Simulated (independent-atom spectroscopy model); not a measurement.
Simulated ion backscattering from a thin film (Rutherford cross sections with L'Ecuyer screening, mean atomic weights, no energy loss or resonances); ideal resolution, and atoms about as light as the ion give no peak. Conditions: 2 MeV ⁴He ions, scattering angle 160°.

Question: Which composition gives this spectrum?

```csv
energy (keV),relative intensity
1049,30.7
1208,48.9
1577,100.0
```

In this model the signal per atom, relative to the largest, is 0.154 for the peak at 1049, 0.245 for the peak at 1208, 1.00 for the peak at 1577.

A. Mg₂ZnP₄
B. Mg₂Zn₃P₄
C. Mg₂ZnP₃
D. Mg₂ZnP₂

Answer: D. Assignments: 1049 Mg, 1208 P, 1577 Zn. Intensity over signal per atom gives Mg 30.7/0.154 ≈ 200, P 48.9/0.245 ≈ 200, Zn 100.0/1.00 ≈ 100, in the ratio 2 : 2 : 1.
